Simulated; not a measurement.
Ga₃Mo:
```yaml
crystal:
  lattice:
    - [-1.87208, 1.87208, 4.22092]
    - [1.87208, -1.87208, 4.22092]
    - [1.87208, 1.87208, -4.22092]
  atoms:
    - { symbol: Ga, position: [0.50000, 0.50000, 0.00000] }
    - { symbol: Ga, position: [0.75000, 0.25000, 0.50000] }
    - { symbol: Ga, position: [0.25000, 0.75000, 0.50000] }
    - { symbol: Mo, position: [0.00000, 0.00000, 0.00000] }
```

Relaxed with PBEsol. Special points in fractions of this cell's reciprocal vectors: Γ (0.000, 0.000, 0.000); X (0.000, 0.000, 0.500); P (0.250, 0.250, 0.250); N (0.000, 0.500, 0.000); M (0.500, 0.500, -0.500); S (0.299, 0.701, -0.299); S0 (-0.299, 0.299, 0.299); R (-0.098, 0.098, 0.500); G (0.500, 0.500, -0.098).

Question: List the band energies nearest the Fermi level at these points for DFT-PBEsol with PAW potentials.

Answer: In eV from the Fermi level; about four levels below and three above (degenerate sets whole), none deeper than 8.9 eV; points with the same levels are listed once.

```json
[
 {"k": "Γ", "below": "-3.08 -3.08 -0.64 -0.34", "above": "1.38 1.38 2.80"},
 {"k": "X", "below": "-5.16 -3.85 -3.78 -3.00", "above": "0.23 0.69 1.95"},
 {"k": "P", "below": "-5.86 -3.39 -3.39 -2.58", "above": "0.05 0.23 1.50"},
 {"k": "N", "below": "-4.69 -3.20 -2.20 -1.38", "above": "0.09 1.84 1.96"},
 {"k": "M", "below": "-1.82 -0.93 -0.93 -0.61", "above": "2.75 3.66 4.68"},
 {"k": "S", "below": "-2.57 -2.15 -1.26 -0.16", "above": "0.79 1.50 2.39"},
 {"k": "R", "below": "-3.73 -3.18 -2.85 -0.04", "above": "0.74 1.44 2.60"}
]
```

Space group I4/mmm. A made-up cell: these elements were put on the sites of a structure type; neither database checked (COD, Materials Project) lists it. Whether it is the stable phase at ambient conditions was not checked. The PBEsol relaxation kept the symmetry of its start; its stability against distortions is not shown here. The run is not spin-polarised. Scalar-relativistic: spin–orbit coupling is off unless named, which matters more the heavier the elements.

Potentials: the earlier of the program's two PAW sets. The files were generated under PBE; for other functionals the program regenerates the frozen cores, and for LDA and PBEsol the local potential too.
